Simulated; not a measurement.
Si (space group Cmcm)

```cif
data_Si12
_chemical_formula_sum 'Si12'
_space_group_name_H-M_alt 'P 1'
_space_group_IT_number 1
_cell_length_a 5.67905
_cell_length_b 5.67905
_cell_length_c 12.65255
_cell_angle_alpha 90.000
_cell_angle_beta 90.000
_cell_angle_gamma 140.640
loop_
_space_group_symop_operation_xyz
  'x, y, z'
loop_
_atom_site_label
_atom_site_type_symbol
_atom_site_fract_x
_atom_site_fract_y
_atom_site_fract_z
_atom_site_occupancy
Si1 Si 0.75700 0.24300 0.44512 1
Si2 Si 0.24300 0.75700 0.55488 1
Si3 Si 0.24300 0.75700 0.94512 1
Si4 Si 0.75700 0.24300 0.05488 1
Si5 Si 0.42878 0.57122 0.65718 1
Si6 Si 0.57122 0.42878 0.34282 1
Si7 Si 0.57122 0.42878 0.15718 1
Si8 Si 0.42878 0.57122 0.84282 1
Si9 Si 0.97119 0.02881 0.40937 1
Si10 Si 0.02881 0.97119 0.59063 1
Si11 Si 0.02881 0.97119 0.90937 1
Si12 Si 0.97119 0.02881 0.09063 1
```

The volume is varied about the relaxed value V₀ at fixed cell shape. The atoms relax within the cell's symmetry.

The numbers are results of PBEsol (plane waves to 420 eV, PAW, scalar-relativistic), not measurements. k mesh 7×7×2 (Γ-centred), Fermi-Dirac smearing 0.05 eV. Energies are smeared free energies. With the shape held, the modulus is that of even scaling; a crystal free to change shape is softer. Si was relaxed with its symmetry unable to fall. This structure of Si comes from the Materials Project and wasn't matched to a measured cell, so whether it has been observed is unchecked; the measured ambient cells at hand have space group No. 227. ΔE is measured from the relaxed starting cell.

| V (Å³/atom) | ΔE (meV/atom) |
|---|---|
| 18.115 | 191.7 |
| 18.978 | 99.7 |
| 19.841 | 41.0 |
| 20.703 | 9.5 |
| 21.566 | 0.0 |
| 22.429 | 8.3 |
| 23.291 | 30.9 |
| 24.154 | 65.0 |
| 25.017 | 108.3 |

Problem. What is the fitted pressure derivative B₀′?

Solution. 4.3.

Problem. What bulk modulus at fixed cell shape B₀ follows from a third-order Birch-Murnaghan fit?

Solution. 81.8 GPa. Check by three points about V = 21.566 Å³/atom, step 0.863: d²E/dV² ≈ (9.5 − 2·0.0 + 8.3) meV / 0.863² = 0.0239 eV/Å⁶, and V·d²E/dV² × 160.2 = 82.6 GPa.

(Under strain, the slope of the energy per volume gives the stress and its curvature an elastic modulus.)
